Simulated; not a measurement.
# A decomposition energy, worked out: Si5Mo

Level of theory: DFT PBE, scalar-relativistic, plane waves, PAW. All cells share a 420 eV cutoff and Γ-centred k meshes spaced at most about 0.3 Å⁻¹ (about 0.25 or finer for metals, 2π included). No spin polarisation.

Formation energies are uncorrected and refer to the elements' standard structures at the same level.

All energies are static (0 K, no zero-point motion).

A trial structure of Si5Mo (reached from: MgCd5 type (P-6m2); relaxed: space group P-6m2 (No. 187), a = 2.909 Å, c = 12.161 Å) has a formation energy of 0.338 eV/atom. At its composition the lowest mixture among the elements and 5 reference phases computed alike (others may be missing) consists of these:

```json
{"phase": "Si (solid)", "source": "element", "ΔE_f (eV/atom)": "-0.001"}
{"phase": "Si2Mo (I4/mmm)", "source": "COD", "ΔE_f (eV/atom)": "-0.494"}
```

The lowest database cell of Si (-0.001) lies slightly below the reference, hence the non-zero entry.

Question: Write the balanced decomposition and find its energy per atom, per formula unit and per mole of formula units.

Answer: Balancing Si and Mo gives Si5Mo → 3 Si + Si2Mo. The left side holds 6 atoms, and the products take 3/6 (Si) and 3/6 (Si2Mo) of them. The mixture therefore lies at 3/6 × (-0.001) + 3/6 × (-0.494) = -0.248 eV/atom. The reaction energy is -0.248 − (0.338) = -0.586 eV/atom. Times 6 atoms that is -3.516 eV per Si5Mo, and times 96.485 it is -339 kJ per mole of Si5Mo. Decomposition is downhill, so the trial structure is unstable against this mixture.
